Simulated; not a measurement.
Input, command and steps of a relaxation.

```yaml
crystal:
  lattice:
    - [3.6836862365, 0.0, 0.0]
    - [-1.8418431182, 3.1901658603, 0.0]
    - [0.0, 0.0, 5.7364273186]
  atoms:
    - { symbol: Hf, position: [0.25, 0.25, 0.0] }
    - { symbol: Hf, position: [0.75, 0.0, 0.0] }
    - { symbol: Hf, position: [0.0, 0.75, 0.0] }
    - { symbol: B, position: [0.3333333333, 0.6666666667, 0.25] }
    - { symbol: B, position: [0.6666666667, 0.3333333333, 0.75] }
basis:
  ecutwfc: 420
kpoints:
  mp_grid: { grid: [6, 6, 4] }
hamiltonian:
  xc: pbe
scf:
  occupations: { method: gaussian, width: 0.1 }
  lower_state_search: "off"
output:
  forces: true
  stress: true
  eigenvalues: true
relax:
  adjacent_minimum: "off"
  f_tol: 0.04
  max_steps: 70
  cell: { stress_tol: 0.4 }
```

```bash
dft run input.yaml --threads 1 --pin off --max-ram 2560MiB --backend cpu --events-out ev --progress --plain --runs-dir out
```

All numbers below come from DFT PBE, scalar-relativistic, plane waves, PAW.

Of 28 frames 10 are shown, positions in Å and forces in eV/Å; the SCF threshold varies from step to step. Steps run on the plane waves of an earlier cell, with a Pulay correction in the pressure. The basis is chosen afresh for the last frame, the zero of the energies, and at times for earlier ones too; energy and pressure step there, also at an unchanged geometry. Here that happened at steps 18 (-321 meV/atom, 16.4 GPa), 26 (-8 meV/atom, 0.5 GPa); the frames before carry an error of that size.

```xyz
5
Lattice="3.6837 0.0000 0.0000 -1.8418 3.1902 0.0000 0.0000 0.0000 5.7364" Properties=species:S:1:pos:R:3:forces:R:3 pbc="T T T" step=1 free_energy_over_end_meV_per_atom=17185.73 pressure_GPa=495.53
Hf    0.4605    0.7975    0.0000   85.0852  147.3720    0.0000
Hf    2.7628    0.0000    0.0000 -170.1705    0.0000    0.0000
Hf   -1.3814    2.3926    0.0000   85.0852 -147.3720    0.0000
B     0.0000    2.1268    1.4341    0.0000    0.0000    7.2143
B     1.8418    1.0634    4.3023    0.0000    0.0000   -7.2143
5
Lattice="4.0647 0.0000 0.0000 -2.0324 3.5202 0.0000 0.0000 0.0000 5.7904" Properties=species:S:1:pos:R:3:forces:R:3 pbc="T T T" step=4 free_energy_over_end_meV_per_atom=4042.58 pressure_GPa=80.07
Hf    0.6300    1.0913    0.0000    3.2991    5.7142    0.0000
Hf    2.8047    0.0000    0.0000   -6.5982    0.0000    0.0000
Hf   -1.4023    2.4289    0.0000    3.2991   -5.7142    0.0000
B     0.0000    2.3468    1.7695    0.0000    0.0000    1.8656
B     2.0324    1.1734    4.0209    0.0000    0.0000   -1.8656
5
Lattice="4.6078 0.0000 0.0000 -2.3039 3.9904 0.0000 0.0000 0.0000 5.5748" Properties=species:S:1:pos:R:3:forces:R:3 pbc="T T T" step=7 free_energy_over_end_meV_per_atom=2066.19 pressure_GPa=13.40
Hf    0.7419    1.2849    0.0000    0.8108    1.4044    0.0000
Hf    3.1240    0.0000    0.0000   -1.6216    0.0000    0.0000
Hf   -1.5620    2.7055    0.0000    0.8108   -1.4044    0.0000
B     0.0000    2.6603    1.8276    0.0000    0.0000    0.0496
B     2.3039    1.3301    3.7472    0.0000    0.0000   -0.0496
5
Lattice="4.8771 0.0000 0.0000 -2.4386 4.2237 0.0000 0.0000 0.0000 4.7361" Properties=species:S:1:pos:R:3:forces:R:3 pbc="T T T" step=10 free_energy_over_end_meV_per_atom=1542.13 pressure_GPa=-1.36
Hf    0.8197    1.4198    0.0000    0.0987    0.1709    0.0000
Hf    3.2376    0.0000    0.0000   -0.1973    0.0000    0.0000
Hf   -1.6188    2.8039    0.0000    0.0987   -0.1709    0.0000
B     0.0000    2.8158    1.7192    0.0000    0.0000    1.5044
B     2.4386    1.4079    3.0169    0.0000    0.0000   -1.5044
5
Lattice="4.9489 0.0000 0.0000 -2.4745 4.2859 0.0000 0.0000 0.0000 3.8913" Properties=species:S:1:pos:R:3:forces:R:3 pbc="T T T" step=13 free_energy_over_end_meV_per_atom=927.90 pressure_GPa=0.42
Hf    0.8495    1.4714    0.0000   -0.2076   -0.3596    0.0000
Hf    3.2499    0.0000    0.0000    0.4152    0.0000    0.0000
Hf   -1.6249    2.8145    0.0000   -0.2076    0.3596    0.0000
B     0.0000    2.8573    1.6806    0.0000    0.0000    2.7691
B     2.4745    1.4286    2.2107    0.0000    0.0000   -2.7691
5
Lattice="5.0297 0.0000 0.0000 -2.5148 4.3558 0.0000 0.0000 0.0000 3.5024" Properties=species:S:1:pos:R:3:forces:R:3 pbc="T T T" step=16 free_energy_over_end_meV_per_atom=671.66 pressure_GPa=0.47
Hf    0.8488    1.4701    0.0000   -0.0106   -0.0184    0.0000
Hf    3.3322    0.0000    0.0000    0.0213    0.0000    0.0000
Hf   -1.6661    2.8857    0.0000   -0.0106    0.0184    0.0000
B     0.0000    2.9039    1.7508    0.0000    0.0000    0.0051
B     2.5148    1.4519    1.7515    0.0000    0.0000   -0.0051
5
Lattice="5.2182 0.0000 0.0000 -2.6091 4.5191 0.0000 0.0000 0.0000 3.3181" Properties=species:S:1:pos:R:3:forces:R:3 pbc="T T T" step=19 free_energy_over_end_meV_per_atom=208.09 pressure_GPa=13.14
Hf    0.8869    1.5362    0.0000   -0.0294   -0.0510    0.0000
Hf    3.4443    0.0000    0.0000    0.0589    0.0000    0.0000
Hf   -1.7222    2.9829    0.0000   -0.0294    0.0510    0.0000
B     0.0000    3.0127    1.6585    0.0000    0.0000    0.0073
B     2.6091    1.5064    1.6596    0.0000    0.0000   -0.0073
5
Lattice="5.7579 0.0000 0.0000 -2.8790 4.9865 0.0000 0.0000 0.0000 2.9271" Properties=species:S:1:pos:R:3:forces:R:3 pbc="T T T" step=22 free_energy_over_end_meV_per_atom=11.15 pressure_GPa=1.76
Hf    0.9709    1.6817    0.0000   -0.1062   -0.1839    0.0000
Hf    3.8161    0.0000    0.0000    0.2124    0.0000    0.0000
Hf   -1.9080    3.3048    0.0000   -0.1062    0.1839    0.0000
B     0.0000    3.3243    1.4769    0.0000    0.0000   -0.0863
B     2.8790    1.6622    1.4501    0.0000    0.0000    0.0863
5
Lattice="5.7934 0.0000 0.0000 -2.8967 5.0172 0.0000 0.0000 0.0000 2.9170" Properties=species:S:1:pos:R:3:forces:R:3 pbc="T T T" step=25 free_energy_over_end_meV_per_atom=8.62 pressure_GPa=0.07
Hf    0.9709    1.6816    0.0000   -0.0009   -0.0015    0.0000
Hf    3.8517    0.0000    0.0000    0.0018    0.0000    0.0000
Hf   -1.9258    3.3356    0.0000   -0.0009    0.0015    0.0000
B     0.0000    3.3448    1.4584    0.0000    0.0000    0.0005
B     2.8967    1.6724    1.4586    0.0000    0.0000   -0.0005
5
Lattice="5.8114 0.0000 0.0000 -2.9057 5.0328 0.0000 0.0000 0.0000 2.9148" Properties=species:S:1:pos:R:3:forces:R:3 pbc="T T T" step=28 free_energy_over_end_meV_per_atom=0.00 pressure_GPa=0.05
Hf    0.9757    1.6900    0.0000    0.0002    0.0003    0.0000
Hf    3.8599    0.0000    0.0000   -0.0004    0.0000    0.0000
Hf   -1.9300    3.3428    0.0000    0.0002   -0.0003    0.0000
B     0.0000    3.3552    1.4574    0.0000    0.0000    0.0000
B     2.9057    1.6776    1.4574    0.0000    0.0000    0.0000
```

The start puts this composition into another compound's structure type, which needn't suit it. At the end the space group is P-62m (tolerance 0.05 Å).

The k mesh is coarse. Spin–orbit coupling is left out, which can shift energies with elements as heavy as these. 

Cost: the PBE cell relaxation behind this (5 atoms in its input) took 9.7 min on one thread (processor not recorded). The program was a development build.
